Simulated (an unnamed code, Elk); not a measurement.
# CaPb (P4/mmm): two all-electron programs compared

```yaml
crystal:
  lattice:
    - [3.56664, 0.00000, 0.00000]
    - [0.00000, 3.56664, 0.00000]
    - [0.00000, 0.00000, 4.62751]
  atoms:
    - { symbol: Ca, position: [0.00000, 0.00000, 0.00000] }
    - { symbol: Pb, position: [0.50000, 0.50000, 0.50000] }
```

Cell and positions are as listed in the database, not relaxed. Both programs use LDA, scalar-relativistic bands, a 8×8×6 mesh for the density and a 12×12×12 mesh for the levels. Elk 11.2.3 with local patches: APW+lo, RKmax 7.5, extra and conduction local orbitals on the fine mesh. The unnamed code: LAPW with a basis error target of 1 meV/atom.

Q: How do the interband spectra along x compare, as means of ε₂ over windows of 3 eV (independent particles; Gaussian lines of σ = 0.15 eV in the unnamed code, Lorentzian lines of half width 0.11 eV in Elk)?

A: 

```
window (eV)   Elk  unnamed  unnamed/Elk
     3 to 6  5.26    5.35        1.02
     6 to 9  1.55    1.51        0.98
    9 to 12  0.59    0.58        0.98
   12 to 15  0.29    0.27        0.96
   15 to 18  0.19    0.17        0.92
   18 to 21  0.21    0.19        0.94
   21 to 24  0.59    0.60        1.01
```

Lorentzian tails move some weight between windows, most of all next to a gap or a strong peak.

Q: And the Drude plasma energy along x?

A: Elk's sum at the mesh points (smearing 0.11 eV) gives 6.68 eV, the unnamed code's at the mesh points (smearing 0.054 eV) 6.48 eV, and a sum over the unnamed code's slopes with each state quadratic over its cell 6.97 eV. Sums at mesh points hang on mesh and smearing, so their spread is mostly sampling and not basis.

Known limits: no spin-orbit coupling on heavy atoms; these sums move with the mesh, by several per cent and more for small sheets.

Wall time of the runs with 2 atoms in the input: LDA band structure in the unnamed code, 3.9 min on one thread of Arm Neoverse V1. Each time covers all that its run computed. The hosts were shared, so the times are rough. The unnamed code was a development build.
